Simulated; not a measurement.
NbAs (CsCl type, Pm-3m) at seven volumes, the unnamed program at the PBEsol level (PAW), scaled uniformly. One row is withheld.

```csv
V (Å³/atom),P (GPa)
14.634,21.06
15.116,12.87
15.599,5.92
16.081,0.00
16.564,-5.04
17.046,?
17.528,-12.97
```

Fit the shown pressures and predict the withheld one.

P = (3/2)B₀(x^(7/2) − x^(5/2))[1 + (3/4)(B′ − 4)(x − 1)] with x = (V₀/V)^(2/3). Least squares on the six rows gives V₀ = 16.081 Å³/atom, B₀ = 182 GPa, B′ = 4.37. At V = 17.046, x = 0.9619 and P = -9.34 GPa. The run itself gave -9.33 GPa.

A made-up cell: these elements were put on the sites of a structure type; neither database checked (COD, Materials Project) lists it. COD files the formula under space group No. 109, so this cell is another polymorph or a model. Whether it is the stable phase at ambient conditions was not checked. Symmetry was held in the PBEsol relaxation; of distortions, only those at the zone centre were tested. No spin polarisation was allowed.

Potentials: the earlier of the program's two PAW sets. The files were generated under PBE; for other functionals the program regenerates the frozen cores, and for LDA and PBEsol the local potential too.
